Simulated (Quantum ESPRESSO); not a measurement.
```
CELL_PARAMETERS angstrom
      2.54750    -1.53490     0.00000
      2.54750     1.53490     0.00000
     -2.52694     0.00000     4.20152
ATOMIC_POSITIONS crystal
  Li 0.00000 0.00000 0.00000
  H  0.00000 0.00000 0.50000
  F  0.20980 0.20980 0.75070
  F  0.79020 0.79020 0.24930
```
The cell comes from the Materials Project (a computed structure). It is LiHF2 in C2/m; whether this form has been observed was not checked. Stability against distortions was not tested. Forces on the atoms reach 0.13 eV/Å at this level.

With PBE (a modified build of Quantum ESPRESSO; gradients by PAW reconstruction on its ground state; JTH PAW datasets, 30 Ha):

```tsv
quantity	PBE
Vzz H (a.u.)	0.088
Vzz F (a.u.)	1.079
```

Cores are frozen. Against all-electron runs on small test molecules, this scheme's |Vzz| missed by −3 to +1 % on H, −6 to +4 % (−29 % in KF) on F. Static lattice: thermal averaging is not included.

Task: What does the LDA, on its own JTH datasets and the same geometry, give?

Result: 
```json
[
 {"quantity": "Vzz H (a.u.)", "LDA": "0.102", "LDA − PBE": "+0.014"},
 {"quantity": "Vzz F (a.u.)", "LDA": "1.015", "LDA − PBE": "-0.064"}
]
```

As single numbers, gradients under 0.02 a.u. lie near what cutoff and mesh leave (some 0.003 a.u. in our sweeps).
